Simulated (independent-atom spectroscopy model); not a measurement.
Simulated: specular X-ray reflectivity by Parratt recursion with Névot-Croce roughness and Henke factors; no beam divergence or background; θ is the grazing angle of incidence, not 2θ. Photon energy 8047.8 eV (λ = 1.5406 Å).

Q: A film of Hf lies on Si (density 2.33 g/cm³, roughness 0.21 nm). What thickness, density and surface roughness give this curve?

| θ (°) | log₁₀ R |
| --- | --- |
| 0.1 | -0.02 |
| 0.15 | -0.03 |
| 0.2 | -0.04 |
| 0.25 | -0.09 |
| 0.3 | -0.15 |
| 0.35 | -0.23 |
| 0.4 | -0.32 |
| 0.45 | -0.44 |
| 0.5 | -0.59 |
| 0.55 | -0.77 |
| 0.6 | -0.99 |
| 0.65 | -1.25 |
| 0.7 | -1.56 |
| 0.75 | -1.96 |
| 0.8 | -2.50 |
| 0.85 | -3.46 |
| 0.9 | -3.79 |
| 0.95 | -3.00 |
| 1 | -2.70 |
| 1.05 | -2.58 |
| 1.1 | -2.53 |
| 1.15 | -2.55 |
| 1.2 | -2.62 |
| 1.25 | -2.72 |
| 1.3 | -2.87 |
| 1.35 | -3.06 |
| 1.4 | -3.31 |
| 1.45 | -3.63 |
| 1.5 | -4.06 |
| 1.55 | -4.49 |
| 1.6 | -4.43 |
| 1.65 | -4.13 |
| 1.7 | -3.93 |
| 1.75 | -3.81 |
| 1.8 | -3.75 |
| 1.85 | -3.74 |
| 1.9 | -3.77 |
| 1.95 | -3.84 |
| 2 | -3.94 |
| 2.05 | -4.06 |
| 2.1 | -4.21 |
| 2.15 | -4.37 |
| 2.2 | -4.53 |
| 2.25 | -4.66 |
| 2.3 | -4.72 |
| 2.35 | -4.71 |
| 2.4 | -4.68 |
| 2.45 | -4.65 |
| 2.5 | -4.63 |
| 2.55 | -4.62 |

A: The curve was made with thickness 5.88 nm, density 13.13 g/cm³ and roughness 0.61 nm. In a fit the fringe spacing fixes the thickness, the fringe contrast, and the critical angle where the film's is the higher one, the density, and the decay at high angle the roughness. Three successive clear minima on this grid, from 0.9° to 2.3°, give λ/(2Δsin θ) ≈ 6.3 nm without a refraction correction.
